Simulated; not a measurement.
An input:

Input:
```yaml
crystal:
  lattice:
    - [-1.8557575414, 1.8557575414, 4.0280776117]
    - [1.8557575414, -1.8557575414, 4.0280776117]
    - [1.8557575414, 1.8557575414, -4.0280776117]
  atoms:
    - { symbol: Zn, position: [0.75, 0.25, 0.5] }
    - { symbol: Zn, position: [0.25, 0.75, 0.5] }
    - { symbol: Zn, position: [0.5, 0.5, 0.0] }
    - { symbol: Pd, position: [0.0, 0.0, 0.0] }
kpoints:
  mp_grid: { grid: [15, 15, 15] }
hamiltonian:
  xc: r2scan
  pseudopotentials: { kind: paw }
scf:
  occupations: { method: gaussian, width: 0.1 }
relax:
  f_tol: 0.01
  max_steps: 60
  cell: { stress_tol: 0.015 }
output: { eigenvalues: true }
```

**Question.** How many symmetry operations and irreducible k-points will the run report?

**Answer.** 16 operations, 288 of 3375 k-points.

**Question.** With a cutoff of 500 eV, how many plane waves at Γ?

**Answer.** 1395.

It took around 2.3 core-minutes (rough) on shared server cores.

Space group I4/mmm. The workflow started from a Materials Project entry (that database holds measured and hypothetical structures alike); the Crystallography Open Database copy checked does not list it. With Zn and Pd taken as one species the sites form a face-centred cubic lattice stretched along c (still tetragonal), so it may be an ordered model of a mixed-site phase. Its standing as an ambient phase is unchecked. The cell was relaxed with r²SCAN under the symmetry of its start; its stability against distortions is not shown here. The run is not spin-polarised.

Potentials: the later of the program's two PAW sets.

The program is a plane-wave DFT code.
